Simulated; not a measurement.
Crystals of one structure type (zinc blende) and one family of elements, relaxed and computed with PBE (plane waves, PAW).

```tsv
crystal	gap (eV)	electron conductivity mass (mₑ)
CdSe	0.49	0.052
CdTe	0.58	?
CdS	1.04	0.12
ZnSe	1.15	0.090
ZnS	2.02	0.17
```

**Question.** Fit a straight line to ln m* against ln E_g and predict the withheld value.

**Answer.** Least squares on the 4 shown rows: ln m* = 0.82 × ln E_g + (-2.349), with a scatter of 13 %. For CdTe this gives 0.061. The run itself gave 0.053, below the line by about as much as the scatter.

All cells were relaxed under the symmetry of their starts (and spin orders); stability against distortions was not tested throughout. Scalar-relativistic: spin–orbit coupling is off unless named, which matters more the heavier the elements.

Potentials: the later of the program's two PAW sets.
